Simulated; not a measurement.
Question: CsGeI3 in space group R3m (No. 160; I on 9b, Cs on 3a, Ge on 3a) is relaxed with r²SCAN (plane waves, PAW). What lattice parameters of the conventional cell result?

Answer: a = 8.435 Å, c = 10.767 Å.

Question: Give the free coordinates with the occupied sites.

Answer: In one choice of origin and axes:

| atom | site | symmetry | x | y | z |
|---|---|---|---|---|---|
| I | 9b | .m | 0.5029 | 0.0058 | 0.0031 |
| Cs | 3a | 3m | 0.0000 | 0.0000 | 0.0099 |
| Ge | 3a | 3m | 0.0000 | 0.0000 | 0.5427 |

Question: Is it a metal or does it have a gap at this level?

Answer: A gap of 1.10 eV, direct.

The workflow started from an entry of the Crystallography Open Database (COD, 293 K). Whether it is the stable phase at ambient conditions was not checked. Symmetry was held in the r²SCAN relaxation; its stability against distortions is not shown here. Spin–orbit coupling is left out wherever it is not named.

Potentials: the later of the program's two PAW sets.
